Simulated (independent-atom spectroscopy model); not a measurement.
## Angle-resolved photoemission from 1.4 nm MgF₂ on InP

Calculated: angle-resolved photoelectron peak ratio of a uniform film on a substrate, with effective attenuation lengths from TPP-2M inelastic mean free paths (nominal band gaps) corrected for elastic scattering by the single-scattering albedo, Dirac-Hartree-Slater cross sections, magic-angle geometry in the dipole approximation. Angles are from the surface normal. Film MgF₂ (2.98 g/cm³) on InP (4.81 g/cm³), photon energy 1486.7 eV, peaks Mg 1s (film) and In 3d5/2 (substrate).

Attenuation lengths: 0.687 nm for the film peak in the film, 2.70 nm for the substrate peak in the film and 1.98 nm in the substrate.

The ratio is R = R∞·[1 − exp(−d/(L_f cos θ))]/exp(−d/(L_s cos θ)), with L_f and L_s the first two lengths and R∞ = 0.4402 the ratio of the bulk signals, which holds the third.

```tsv
emission angle (°)	film/substrate ratio
0	0.642
10	0.651
20	0.676
30	0.724
40	0.805
45	0.864
50	0.943
55	1.05
```
